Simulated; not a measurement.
Input file for the program:

Input:
```yaml
crystal:
  lattice:
    - [0.0, 1.8354995492, -7.035602005]
    - [0.0, 1.8354995492, 7.035602005]
    - [3.6748099649, 0.0, 0.0]
  atoms:
    - { symbol: Ti, position: [0.0988565278, 0.9011434722, 0.0] }
    - { symbol: Ti, position: [0.9007795678, 0.0992204322, 0.5] }
    - { symbol: Al, position: [0.2487341133, 0.7512658867, 0.5] }
    - { symbol: Ge, position: [0.7513736129, 0.2486263871, 0.0] }
    - { symbol: Ge, position: [0.4338360001, 0.5661639999, 0.0] }
    - { symbol: Ge, position: [0.566430178, 0.433569822, 0.5] }
kpoints:
  mp_grid: { grid: [12, 12, 11] }
hamiltonian:
  xc: r2scan
  pseudopotentials: { kind: paw }
scf:
  occupations: { method: gaussian, width: 0.05 }
relax:
  f_tol: 0.01
  max_steps: 60
  cell: { stress_tol: 0.015 }
output: { eigenvalues: true }
```

Output (shortened):

```
Pseudopotential: Ti, paw, valence charge 12
Pseudopotential: Al, paw, valence charge 3
Pseudopotential: Ge, paw, valence charge 14
Functional definition: r2SCAN
Crystal: 6 atoms, lattice volume = 94.912 Å³
Basis set: ecut = 500 eV, 2407 PW (Γ), exchange–correlation on 216×216×108 points (64 copies of the dense FFT grid, shifted against one another)
Bands: 42, of which v1, the nominal top of the filled ones, is band 35 counted from 1 (34 counted from 0)
Symmetry: 4 space group operations
Space group: Amm2 (ITA 38), of the structure as read, at distance tolerance 4.6e-5 Å
k-points: 258 of 1584 (time reversal used)
SCF iter   1: F=—  HF=-18460.665254 eV  |F-HF|=—  |Δ(HF+E_count)|=         —  Δρ=1.54e-2  dr2=3.14e-1  dr2_τ=3.47e-2  ethr=1.77e-3  ⟨swp⟩=6.3  Hψ=45937  notcnv=0
preconditioner: auto → Kerker (q_TF=auto, 2.587 Å⁻¹)
SCF iter   2: F=—  HF=-18460.734148 eV  |F-HF|=—  |Δ(HF+E_count)|=   6.89e-2  Δρ=4.03e-3  dr2=1.22e-2  dr2_τ=5.40e-3  ethr=4.55e-4  ⟨swp⟩=2.5  Hψ=22893  notcnv=0  defer=494
SCF iter   3: F=—  HF=-18460.737028 eV  |F-HF|=—  |Δ(HF+E_count)|=   2.88e-3  Δρ=2.42e-3  dr2=4.46e-3  dr2_τ=2.35e-4  ethr=1.77e-5  ⟨swp⟩=2.9  Hψ=19832  notcnv=0  defer=494
SCF iter   4: F=—  HF=-18460.739097 eV  |F-HF|=—  |Δ(HF+E_count)|=   2.07e-3  Δρ=1.55e-3  dr2=4.99e-3  dr2_τ=1.92e-4  ethr=6.46e-6  ⟨swp⟩=2.0  Hψ=19614  notcnv=0  defer=494
SCF iter   5: F=—  HF=-18460.738747 eV  |F-HF|=—  |Δ(HF+E_count)|=   3.49e-4  Δρ=3.10e-4  dr2=1.08e-4  dr2_τ=4.66e-6  ethr=6.46e-6  ⟨swp⟩=2.0  Hψ=12506  notcnv=0  defer=494
SCF iter   6: F=—  HF=-18460.738780 eV  |F-HF|=—  |Δ(HF+E_count)|=   3.21e-5  Δρ=1.02e-4  dr2=1.65e-5  dr2_τ=4.12e-7  ethr=1.57e-7  ⟨swp⟩=2.0  Hψ=12909  notcnv=0  defer=494
SCF iter   7: F=—  HF=-18460.738854 eV  |F-HF|=—  |Δ(HF+E_count)|=   7.42e-5  Δρ=3.74e-5  dr2=1.37e-6  dr2_τ=5.09e-8  ethr=2.39e-8  ⟨swp⟩=2.0  Hψ=17654  notcnv=0  defer=494
SCF iter   8: F=—  HF=-18460.738854 eV  |F-HF|=—  |Δ(HF+E_count)|=   5.51e-8  Δρ=1.78e-5  dr2=5.12e-7  dr2_τ=1.56e-8  ethr=1.99e-9  ⟨swp⟩=2.0  Hψ=17191  notcnv=0  defer=494
SCF iter   9: F=-18460.738854 eV  HF=-18460.738854 eV  |F-HF|=2.98e-8  |Δ(HF+E_count)|=   6.23e-8  Δρ=6.38e-6  dr2=7.01e-8  dr2_τ=1.10e-9  ethr=1.45e-10  ⟨swp⟩=7.6  Hψ=41582  notcnv=0
SCF 1 converged in 9 iterations: F = -18460.738854 eV  dr2 = 7.01e-8
relax step   1: F+E_penalty+E_count = -18460.73885372 eV  Δ(F+E_penalty+E_count) = +0.000e0 eV  max|allowed force component| = 1.180e-2 eV/Å  Δτ_max = 0.0000 Å  P = +0.004 GPa  Ω = 94.912 Å³  (9 SCF iters, dr2 threshold 1.00e-7 eV, accepted)
Crystal: 6 atoms, lattice volume = 94.904 Å³
iter 1 solved again at ethr=2.10e-7 eV; its pass at ethr=3.10e-3 eV (dr2=1.45e-4 eV) is discarded
SCF iter   1: F=—  HF=-18460.738547 eV  |F-HF|=—  |Δ(HF+E_count)|=         —  Δρ=1.86e-4  dr2=1.39e-4  dr2_τ=4.27e-4  ethr=2.10e-7  ⟨swp⟩=1.7  Hψ=37460  notcnv=0
preconditioner: auto → Kerker (q_TF=auto, 2.587 Å⁻¹)
SCF iter   2: F=—  HF=-18460.738789 eV  |F-HF|=—  |Δ(HF+E_count)|=   2.42e-4  Δρ=1.09e-4  dr2=6.94e-5  dr2_τ=3.04e-7  ethr=2.01e-7  ⟨swp⟩=2.0  Hψ=19432  notcnv=0
SCF iter   3: F=—  HF=-18460.738781 eV  |F-HF|=—  |Δ(HF+E_count)|=   8.47e-6  Δρ=1.45e-4  dr2=4.85e-5  dr2_τ=1.67e-6  ethr=1.01e-7  ⟨swp⟩=2.0  Hψ=12796  notcnv=0
SCF iter   4: F=—  HF=-18460.738774 eV  |F-HF|=—  |Δ(HF+E_count)|=   6.23e-6  Δρ=4.32e-5  dr2=3.24e-6  dr2_τ=1.58e-7  ethr=7.03e-8  ⟨swp⟩=2.0  Hψ=11767  notcnv=0
SCF iter   5: F=—  HF=-18460.738853 eV  |F-HF|=—  |Δ(HF+E_count)|=   7.85e-5  Δρ=2.06e-5  dr2=2.95e-7  dr2_τ=1.33e-8  ethr=4.69e-9  ⟨swp⟩=2.0  Hψ=11756  notcnv=0
SCF iter   6: F=—  HF=-18460.738853 eV  |F-HF|=—  |Δ(HF+E_count)|=   1.16e-7  Δρ=4.85e-6  dr2=3.17e-8  dr2_τ=1.53e-9  ethr=4.27e-10  ⟨swp⟩=2.0  Hψ=18241  notcnv=0
SCF iter   7: F=—  HF=-18460.738853 eV  |F-HF|=—  |Δ(HF+E_count)|=   4.42e-9  Δρ=3.58e-6  dr2=1.43e-8  dr2_τ=8.40e-10  ethr=1.26e-11  ⟨swp⟩=4.0  Hψ=32617  notcnv=0
SCF iter   8: F=-18460.738853 eV  HF=-18460.738853 eV  |F-HF|=4.37e-11  |Δ(HF+E_count)|=  8.88e-10  Δρ=8.58e-7  dr2=1.01e-9  dr2_τ=1.67e-11  ethr=1.26e-11  ⟨swp⟩=4.0  Hψ=32453  notcnv=0
SCF 2 converged in 8 iterations: F = -18460.738853 eV  dr2 = 1.01e-9
relax step   2: F+E_penalty+E_count = -18460.73885296 eV  Δ(F+E_penalty+E_count) = +7.603e-7 eV  max|allowed force component| = 1.480e-2 eV/Å  Δτ_max = 0.0020 Å  P = +0.012 GPa  Ω = 94.904 Å³  energy of the carried Pulay correction = +3.312e-6 eV  (8 SCF …
Crystal: 6 atoms, lattice volume = 94.910 Å³
iter 1 solved again at ethr=6.88e-8 eV; its pass at ethr=3.10e-3 eV (dr2=4.74e-5 eV) is discarded
SCF iter   1: F=—  HF=-18460.738716 eV  |F-HF|=—  |Δ(HF+E_count)|=         —  Δρ=1.04e-4  dr2=4.55e-5  dr2_τ=1.45e-4  ethr=6.88e-8  ⟨swp⟩=1.2  Hψ=37200  notcnv=0
preconditioner: auto → Kerker (q_TF=auto, 2.587 Å⁻¹)
SCF iter   2: F=—  HF=-18460.738796 eV  |F-HF|=—  |Δ(HF+E_count)|=   8.04e-5  Δρ=5.93e-5  dr2=2.27e-5  dr2_τ=7.63e-8  ethr=6.60e-8  ⟨swp⟩=2.0  Hψ=19444  notcnv=0
SCF iter   3: F=—  HF=-18460.738794 eV  |F-HF|=—  |Δ(HF+E_count)|=   2.18e-6  Δρ=4.01e-5  dr2=3.77e-6  dr2_τ=1.20e-7  ethr=3.29e-8  ⟨swp⟩=2.0  Hψ=12816  notcnv=0
SCF iter   4: F=—  HF=-18460.738871 eV  |F-HF|=—  |Δ(HF+E_count)|=   7.65e-5  Δρ=2.95e-5  dr2=1.44e-6  dr2_τ=6.33e-8  ethr=5.46e-9  ⟨swp⟩=2.0  Hψ=12646  notcnv=0
SCF iter   5: F=—  HF=-18460.738871 eV  |F-HF|=—  |Δ(HF+E_count)|=   8.79e-8  Δρ=1.25e-5  dr2=1.03e-7  dr2_τ=5.45e-9  ethr=2.08e-9  ⟨swp⟩=2.0  Hψ=11519  notcnv=0
SCF iter   6: F=—  HF=-18460.738871 eV  |F-HF|=—  |Δ(HF+E_count)|=   4.36e-8  Δρ=6.12e-6  dr2=5.32e-8  dr2_τ=3.39e-9  ethr=1.50e-10  ⟨swp⟩=2.0  Hψ=18480  notcnv=0
SCF iter   7: F=—  HF=-18460.738871 eV  |F-HF|=—  |Δ(HF+E_count)|=   4.00e-9  Δρ=1.81e-6  dr2=3.45e-9  dr2_τ=1.69e-10  ethr=7.71e-11  ⟨swp⟩=2.6  Hψ=17753  notcnv=0
SCF iter   8: F=—  HF=-18460.738871 eV  |F-HF|=—  |Δ(HF+E_count)|=   1.18e-9  Δρ=6.11e-7  dr2=5.11e-10  dr2_τ=7.10e-12  ethr=5.00e-12  ⟨swp⟩=2.0  Hψ=17989  notcnv=0
SCF iter  11: F=-18460.738871 eV  HF=-18460.738871 eV  |F-HF|=0.00e0  |Δ(HF+E_count)|=  3.64e-12  Δρ=2.84e-8  dr2=9.02e-13  dr2_τ=2.68e-14  ethr=1.00e-12  ⟨swp⟩=5.0  Hψ=40222  notcnv=0
SCF 3 converged in 11 iterations: F = -18460.738871 eV  dr2 = 9.02e-13
relax step   3: F+E_penalty+E_count = -18460.73887074 eV  Δ(F+E_penalty+E_count) = -1.703e-5 eV  max|allowed force component| = 1.257e-3 eV/Å  Δτ_max = 0.0009 Å  P = +0.004 GPa  Ω = 94.910 Å³  energy of the carried Pulay correction = +6.714e-7 eV  (11 SCF iters, accepted)
Crystal: 6 atoms, lattice volume = 94.910 Å³
iter 1 solved again at ethr=6.69e-9 eV; its pass at ethr=3.10e-3 eV (dr2=4.62e-6 eV) is discarded
SCF iter   1: F=—  HF=-18460.738870 eV  |F-HF|=—  |Δ(HF+E_count)|=         —  Δρ=4.72e-7  dr2=2.90e-11  dr2_τ=2.10e-10  ethr=6.69e-9  ⟨swp⟩=3.3  Hψ=71419  notcnv=0
preconditioner: auto → Kerker (q_TF=auto, 2.587 Å⁻¹)
SCF iter   2: F=—  HF=-18460.738870 eV  |F-HF|=—  |Δ(HF+E_count)|=  1.02e-10  Δρ=2.50e-7  dr2=9.11e-12  dr2_τ=9.24e-12  ethr=1.00e-12  ⟨swp⟩=2.7  Hψ=20062  notcnv=0
SCF iter   3: F=-18460.738870 eV  HF=-18460.738870 eV  |F-HF|=0.00e0  |Δ(HF+E_count)|=  2.18e-11  Δρ=9.68e-8  dr2=3.80e-12  dr2_τ=1.40e-12  ethr=1.00e-12  ⟨swp⟩=6.6  Hψ=45622  notcnv=0
SCF 4 converged in 3 iterations: F = -18460.738870 eV  dr2 = 3.80e-12
relax step   4: F+E_penalty+E_count = -18460.73886953 eV  Δ(F+E_penalty+E_count) = +1.210e-6 eV  max|allowed force component| = 1.256e-3 eV/Å  Δτ_max = 0.0000 Å  P = +0.004 GPa  Ω = 94.910 Å³  stress off target by 7.58e-3 GPa  SCF on the basis re-selected at …
basis re-selected at this cell: Δ(F+E_penalty+E_count) = +1.210e-6 eV, ΔP =  0.000 GPa vs the last step
the relaxation is at rest under the 4 symmetry operations that the run kept from its start: a minimum is not shown …
SCF converged after 3 iterations
Stability not checked: this state was not tested for a lower state beside it, because too few of the mixer's solves of this state at the end of the SCF gave a …
Free energy (F): -18460.738870 eV
Harris-Foulkes:  -18460.738870 eV  (|F-HF|=0.00e0)
Internal energy: -18460.736503 eV  (E = F + TS)
E sigma→0 (E₀):  -18460.737686 eV
Entropy (-TS):   -0.002367 eV (-0.394 meV/atom)
Fermi energy:    13.127264 eV
--- Per-component energies (eV) ---
  E_band       = -603.992013
  E_kinetic    = 908.697353
  E_local      = -8424.107253  (includes V_loc(G=0)·N_el)
  E_nonlocal   = 1285.015220
  E_hartree    = 3721.252797
  E_xc         = -434.854833
  E_vxc        = -508.078189  (∫ρ·V_xc dr)
  E_paw        = -8688.597605  (= ΣΔE_a)
  E_vpaw       = -1339.523806  (= ΣTr[D̂ρ^β])
  E_aug_tail   = 0.000237  (compensation charges beyond the density's cutoff)
  E_vtau       = 31.498783  (kinetic-family band-sum trace: ∫τ·v_τ [+ j·A + Jᵃ·Aᵃ] dr)
  E_ewald      = -6824.318099
  E_core_change = -3.824320  (= ΣΔE_core)
  E_smearing   = -0.002367  (= −TS)
  E_closure    = 0.000000  (closes the sum)
  Σ components = -18460.738870   (vs F -18460.738870, Δ=0.00e0)
  [band-id]    e_kinetic+e_local+e_nonlocal+2·e_hartree+e_vxc+e_vpaw+e_augmentation_tail+e_vtau = -603.992061   (vs E_band -603.992013, Δ=-4.89e-5)
--- Forces (eV/Å), atoms counted from 1 ---
  atom   1  Ti     0.00000000     0.00000000     0.00002418
  atom   2  Ti     0.00000000     0.00000000     0.00004453
  atom   3  Al     0.00000000     0.00000000    -0.00109722
  atom   4  Ge     0.00000000     0.00000000     0.00125605
  atom   5  Ge     0.00000000     0.00000000    -0.00061100
  atom   6  Ge     0.00000000     0.00000000     0.00038561
  max |Σ_I F_I| component: 2.14e-6 eV/Å
--- Stress (GPa, compression-positive) ---
        0.007580       0.000000       0.000000
        0.000000      -0.000185       0.000000
        0.000000       0.000000       0.004365
  P = ⅓ Tr σ = 0.0039 GPa (0.039 kbar)
--- Band table (eV; the first three rows and the last of 258) ---
  k-point 0: bands = ["-46.1815", "-46.1648", "-21.4509", "-21.4210", "-21.4111", "-21.4005", "-21.3852", "-21.3359", "-12.1387", "-12.0952", "-12.0242", "-12.0201", "-11.9922", "-11.9549", "-11.9500", "-11.9324", "-11.9104", "-11.9093", "-11.7792", …
  k-point 1: bands = ["-46.1812", "-46.1646", "-21.4508", "-21.4260", "-21.4104", "-21.4005", "-21.3875", "-21.3363", "-12.1362", "-12.0919", "-12.0244", "-12.0214", "-11.9921", "-11.9543", "-11.9515", "-11.9312", "-11.9130", "-11.9071", "-11.7797", …
  k-point 2: bands = ["-46.1805", "-46.1643", "-21.4505", "-21.4374", "-21.4141", "-21.4005", "-21.3894", "-21.3376", "-12.1288", "-12.0826", "-12.0252", "-12.0246", "-11.9924", "-11.9571", "-11.9518", "-11.9285", "-11.9161", "-11.9043", "-11.7809", …
  k-point 257: bands = ["-46.1780", "-46.1634", "-21.4714", "-21.4497", "-21.4454", "-21.4006", "-21.3710", "-21.3494", "-12.0841", "-12.0672", "-12.0258", "-12.0218", "-12.0001", "-11.9994", "-11.9364", "-11.9243", "-11.9183", "-11.8974", "-11.7846", …
--- Relaxed structure (3 steps of the walk, 2 accepted, 1 SCFs on fresh bases) ---
  F+E_penalty+E_count = -18460.73886953 eV   max|allowed force component| = 1.256e-3 eV/Å   (the final SCF, on the basis selected at the relaxed cell)
  cell:  # Å, volume = 94.9103 Å³
    - [-1.1305748678072248e-19, 1.8358975804343889, -7.034347907145969]
    - [0.0, 1.8358975804343889, 7.034347907145969]
    - [3.6746091167483224, 0.0, 0.0]
  atoms:
    - { symbol: Ti, position: [0.0989043825071147, 0.9010956174928852, 0.0] }
    - { symbol: Ti, position: [0.9007181379056451, 0.09928186209435474, 0.5] }
    - { symbol: Al, position: [0.24877928109327252, 0.7512207189067275, 0.5] }
    - { symbol: Ge, position: [0.7513278905902369, 0.24867210940976303, 0.0] }
    - { symbol: Ge, position: [0.4338206766172619, 0.566179323382738, 0.0] }
    - { symbol: Ge, position: [0.5664596311864685, 0.43354036881353125, 0.5] }
```

Cost: very roughly 14 core-minutes on shared cores.

The first step of the workflow began from a Materials Project structure, measured or hypothetical; the Crystallography Open Database copy checked does not list it. With Al and Ge taken as one species the cell has the higher symmetry Cmcm, so it may be an ordered model of a mixed-site phase. Whether it is the stable phase at ambient conditions was not checked. The cell was relaxed with r²SCAN under the symmetry of its start; its stability against distortions is not shown here. No spin polarisation was allowed. Scalar-relativistic: spin–orbit coupling is off unless named, which matters more the heavier the elements.

Potentials: the later of the program's two PAW sets.

The program is a plane-wave DFT code.
